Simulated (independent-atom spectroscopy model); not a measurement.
# X-ray reflectivity of AlAs / GaAs

Simulated: specular X-ray reflectivity by Parratt recursion with Névot-Croce roughness and Henke factors; no beam divergence or background; θ is the grazing angle of incidence, not 2θ. Photon energy 10000 eV; layers from the top.

| layer | density (g/cm³) | thickness (nm) | roughness of its top (nm) |
| --- | --- | --- | --- |
| AlAs | 3.58 | 1.86 | 0.62 |
| GaAs | 5.32 | substrate | 0.56 |

```
θ (°)  log₁₀ R
  0.1    -0.01
 0.15    -0.01
  0.2    -0.03
 0.25    -0.41
  0.3    -1.23
 0.35    -1.69
  0.4    -2.06
 0.45    -2.38
  0.5    -2.67
 0.55    -2.94
  0.6    -3.20
 0.65    -3.45
  0.7    -3.70
 0.75    -3.94
  0.8    -4.19
 0.85    -4.42
  0.9    -4.63
 0.95    -4.82
    1    -4.97
 1.05    -5.08
  1.1    -5.16
 1.15    -5.22
  1.2    -5.27
 1.25    -5.32
  1.3    -5.37
 1.35    -5.43
  1.4    -5.49
 1.45    -5.56
  1.5    -5.64
 1.55    -5.73
  1.6    -5.82
 1.65    -5.92
  1.7    -6.03
 1.75    -6.14
  1.8    -6.26
 1.85    -6.39
  1.9    -6.52
 1.95    -6.66
    2    -6.80
 2.05    -6.96
  2.1    -7.12
 2.15    -7.28
  2.2    -7.46
 2.25    -7.65
  2.3    -7.84
 2.35    -8.04
  2.4    -8.26
 2.45    -8.49
  2.5    -8.74
```

The reflectivity stays below one half from 0.25° on. Away from its ends the grid shows no minima deeper than 0.02 in log₁₀ R, and log₁₀ R is -8.7 at 2.5°.
